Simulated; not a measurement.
## Energy ranking of HfRu structures

Theory: DFT PBE, scalar-relativistic, plane waves, PAW. All cells share a 420 eV cutoff and Γ-centred k meshes spaced at most about 0.3 Å⁻¹ (about 0.25 or finer for metals, 2π included). No spin polarisation.

Energies over the elements count from the elements' standard structures at the same level, with no fitted energy shifts.

All energies are static (0 K, no zero-point motion). Larger cells and other orderings weren't all tried, so the list isn't exhaustive. Spin–orbit coupling, which can matter for Hf, is left out.

Invented guesses and database cells were relaxed alike, and ends that match in structure were merged. ΔE counts from the first row. Coordination counts all near atoms (those within 1.25 times the shortest distance at each site; a plus sign parts nearer from farther groups). The ends were matched against large subsets of the Crystallography Open Database and the Materials Project, so a missing match doesn't prove that a structure is unreported.

```
#                     reached from               type and space group  atoms  Å³/atom    coordination  ΔE (meV/atom)  gap on mesh (eV)  in databases
1       a cell as deposited in COD  caesium chloride, Pm-3m (No. 221)      2     17.1  Hf 8+6, Ru 8+6              0              0.00           COD
2                  SnS type (Cmcm)                 CrB, Cmcm (No. 63)      4     17.7  Hf 7+2, Ru 9+2            339              0.00      no match
3  nickel arsenide type (P6_3/mmc)                 P6_3/mmc (No. 194)      4     17.9  Hf 6+6, Ru 6+6            512              0.00      no match
4   close-packed layers stacked AB                    P-6m2 (No. 187)      2     17.9  Hf 6+6, Ru 6+6            598              0.00      no match
5               CoSn type (P6/mmm)             CoSn, P6/mmm (No. 191)      6     21.1    Hf 4+6, Ru 6           1320              0.00      no match
```

The lowest: Space group Pm-3m (No. 221), cubic, a = 3.248 Å. Hf is surrounded by 8 Ru at 2.81 Å and 6 Hf at 3.25 Å; around Ru lie 8 Hf at 2.81 Å and 6 Ru at 3.25 Å. Its energy over the elements is −0.77 eV/atom. It is a structure that the Crystallography Open Database (COD) lists.

```cif
data_structure
_symmetry_space_group_name_H-M 'Pm-3m'
_symmetry_Int_Tables_number 221
_cell_length_a 3.2478
_cell_length_b 3.2478
_cell_length_c 3.2478
_cell_angle_alpha 90.000
_cell_angle_beta 90.000
_cell_angle_gamma 90.000
_cell_volume 34.26
loop_
_atom_site_label
_atom_site_type_symbol
_atom_site_symmetry_multiplicity
_atom_site_Wyckoff_symbol
_atom_site_fract_x
_atom_site_fract_y
_atom_site_fract_z
_atom_site_occupancy
Hf1 Hf 1 a 0.00000 0.00000 0.00000 1
Ru1 Ru 1 b 0.50000 0.50000 0.50000 1
```

The second: Space group Cmcm (No. 63), orthorhombic, a = 3.214 Å, b = 9.860 Å, c = 4.478 Å. Hf is surrounded by 1 Ru at 2.63 Å, 6 Ru at 2.80–2.81 Å, 2 Hf at 3.21 Å and 6 Hf at 3.48–3.58 Å; around Ru lie 1 Hf at 2.63 Å, 6 Hf at 2.80–2.81 Å, 2 Ru at 2.88 Å and 2 Ru at 3.21 Å. Counting all near atoms, the first has Hf 8+6, Ru 8+6 and the second has Hf 7+2, Ru 9+2. Cells relaxed within their symmetry can be saddle points. Some candidate types were left out of the draw beforehand, so a known form may be missing.
